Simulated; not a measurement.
A starting guess for Y2N:

```xyz
3
Lattice="3.4564 0.0000 0.0000 -1.7282 2.9933 0.0000 0.0000 0.0000 5.5759" Properties=species:S:1:pos:R:3 pbc="T T T"
N      0.0000     0.0000     0.0000
Y      0.0000     1.9956     1.4051
Y      1.7282     0.9978     4.1708
```

### Question
What pressure and largest force component does the unnamed program at the r²SCAN level (PAW) find here?

### Answer
5.9 GPa and 2.13 eV/Å.

### Question
Cell and atoms are relaxed under the start's symmetry. What changes?

### Answer
The volume grows by 10.5 % and the energy changes by -146 meV/atom; space group P-3m1. Structure at the end of this first relaxation, on a coarse k-mesh:
```xyz
3
Lattice="3.5140 0.0000 0.0000 -1.7570 3.0432 0.0000 0.0000 0.0000 5.9596" Properties=species:S:1:pos:R:3 pbc="T T T"
N      0.0000     0.0000     0.0000
Y      0.0000     2.0288     1.3284
Y      1.7570     1.0144     4.6312
```

A made-up cell: these elements were put on the sites of a structure type; neither database checked (COD, Materials Project) lists it. Its standing as an ambient phase is unchecked. The r²SCAN relaxation kept the symmetry of its start; whether a distortion lowers the energy is not shown. No spin polarisation was allowed.

Potentials: the later of the program's two PAW sets.
